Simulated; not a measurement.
Pd (fcc (Cu type)), relaxed and computed with several functionals (plane waves, PAW).

```json
[
 {"functional": "PBE", "a (Å)": "3.942"},
 {"functional": "LDA", "a (Å)": "3.839"},
 {"functional": "PBEsol", "a (Å)": "3.875"},
 {"functional": "PBE+D3(BJ)", "a (Å)": "3.889"},
 {"functional": "r²SCAN+D4", "a (Å)": "3.900"},
 {"functional": "r²SCAN", "a (Å)": "3.910"}
]
```

All cells were relaxed under the symmetry of their starts (and spin orders); stability against distortions was not tested throughout. Rows with no word on spin ran without spin polarisation. Scalar-relativistic: spin–orbit coupling is off unless named, which matters more the heavier the elements.

Potentials: the earlier of the program's two PAW sets. The files were generated under PBE; for other functionals the program regenerates the frozen cores, and for LDA and PBEsol the local potential too.

The program is a plane-wave DFT code.
